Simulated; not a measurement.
B₆P:
```xyz
14
Lattice="2.9898 1.7262 3.9432 -2.9898 1.7262 3.9432 0.0000 -3.4524 3.9432" Properties=species:S:1:pos:R:3 pbc="T T T"
B     -1.5954     0.9211     4.2797
B      1.5954    -0.9211     7.5501
B      0.0000    -1.8422     4.2797
B      0.0000     1.8422     7.5501
B      1.5954     0.9211     4.2797
B     -1.5954    -0.9211     7.5501
B     -0.9382     0.5417     1.3884
B      0.9382    -0.5417    10.4413
B      0.0000    -1.0833     1.3884
B      0.0000     1.0833    10.4413
B      0.9382     0.5417     1.3884
B     -0.9382    -0.5417    10.4413
P      0.0000     0.0000     4.7928
P      0.0000     0.0000     7.0370
```

Relaxed with r²SCAN. Independent-particle spectrum: no excitons, no local fields, no scissors shift; 0.1 eV broadening; ε₁ of the summed bands alone.

Q: Tabulate the dielectric function from the unnamed program at the r²SCAN level (PAW).

A: 

| E (eV) | ε₁ xx | ε₂ xx | ε₁ zz | ε₂ zz |
|---|---|---|---|---|
| 0.0 | 7.48 | 0.00 | 7.72 | 0.00 |
| 0.3 | 7.50 | 0.00 | 7.74 | 0.00 |
| 0.6 | 7.53 | 0.00 | 7.78 | 0.00 |
| 0.9 | 7.59 | 0.00 | 7.85 | 0.00 |
| 1.2 | 7.68 | 0.00 | 7.95 | 0.00 |
| 1.5 | 7.80 | 0.00 | 8.09 | 0.00 |
| 1.8 | 7.96 | 0.00 | 8.28 | 0.00 |
| 2.1 | 8.15 | 0.00 | 8.51 | 0.00 |
| 2.4 | 8.40 | 0.00 | 8.81 | 0.00 |
| 2.7 | 8.71 | 0.00 | 9.20 | 0.00 |
| 3.0 | 9.10 | 0.00 | 9.74 | 0.00 |
| 3.3 | 9.61 | 0.01 | 10.58 | 0.14 |
| 3.6 | 10.33 | 0.04 | 11.46 | 0.60 |
| 3.9 | 11.37 | 0.25 | 12.42 | 1.36 |
| 4.2 | 12.56 | 0.99 | 13.46 | 2.19 |
| 4.5 | 13.93 | 1.93 | 14.49 | 4.32 |
| 4.8 | 16.37 | 4.07 | 15.17 | 6.61 |
| 5.1 | 13.78 | 8.09 | 14.03 | 9.31 |
| 5.4 | 13.75 | 7.87 | 11.10 | 10.36 |
| 5.7 | 14.87 | 10.74 | 13.96 | 12.91 |
| 6.0 | 12.66 | 13.97 | 6.66 | 13.70 |
| 6.3 | 8.57 | 15.54 | 6.47 | 11.78 |
| 6.6 | 6.41 | 15.41 | 7.03 | 12.19 |
| 6.9 | 4.02 | 15.16 | 6.12 | 13.54 |
| 7.2 | 2.26 | 12.60 | 6.96 | 16.65 |
| 7.5 | 2.78 | 12.63 | -0.62 | 17.50 |
| 7.8 | 2.10 | 14.19 | -4.25 | 13.22 |
| 8.1 | -1.97 | 13.10 | -4.08 | 10.09 |
| 8.4 | -1.95 | 10.50 | -2.74 | 7.46 |
| 8.7 | -1.48 | 10.73 | -1.67 | 8.31 |
| 9.0 | -3.68 | 9.71 | -2.63 | 7.39 |
| 9.3 | -3.38 | 8.84 | -2.16 | 7.00 |
| 9.6 | -3.50 | 8.00 | -2.19 | 7.14 |
| 9.9 | -3.86 | 7.29 | -2.79 | 6.17 |
| 10.2 | -3.89 | 6.35 | -2.02 | 5.58 |
| 10.5 | -3.83 | 6.21 | -2.00 | 6.84 |
| 10.8 | -4.49 | 5.21 | -3.53 | 6.13 |
| 11.1 | -4.19 | 4.37 | -3.65 | 4.80 |
| 11.4 | -3.94 | 3.79 | -3.40 | 4.45 |
| 11.7 | -3.80 | 3.36 | -3.44 | 3.65 |
| 12.0 | -3.51 | 2.76 | -3.05 | 3.44 |

With all bands, ε∞ without local fields is 7.55 (xx = yy), 7.79 (zz). DFPT, with local fields, gives 7.30 (xx = yy), 7.27 (zz).

Space group R-3m. The workflow started from a Materials Project entry (that database holds measured and hypothetical structures alike); the Crystallography Open Database copy checked does not list it. Its standing as an ambient phase is unchecked. The r²SCAN relaxation kept the symmetry of its start; phonons on a q-mesh show no instability.

Potentials: the later of the program's two PAW sets.
